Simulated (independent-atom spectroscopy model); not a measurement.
Simulated: angle-resolved photoelectron peak ratio of a uniform film on a substrate, with effective attenuation lengths from TPP-2M inelastic mean free paths (nominal band gaps) corrected for elastic scattering by the single-scattering albedo, Dirac-Hartree-Slater cross sections, magic-angle geometry in the dipole approximation. Angles are from the surface normal. Film Pd (10.91 g/cm³) on Si (2.33 g/cm³), photon energy 1486.7 eV, peaks Pd 3d5/2 (film) and Si 2s (substrate).

Attenuation lengths: 1.26 nm for the film peak in the film, 1.43 nm for the substrate peak in the film and 2.75 nm in the substrate.

Q: The model is R = R∞·[1 − exp(−d/(L_f cos θ))]/exp(−d/(L_s cos θ)), with L_f and L_s the lengths of the film and substrate peaks in the film, and R∞ = 5.567 the ratio of the two bulk signals. How thick is the film?

```tsv
emission angle (°)	film/substrate ratio
0	6.12
10	6.25
20	6.66
30	7.47
40	8.92
45	10.1
50	11.7
55	14.1
```

A: d = 1.0 nm. At normal emission 1 − exp(−d/L_f) = 0.547 and exp(−d/L_s) = 0.498, which gives R ≈ 6.12.
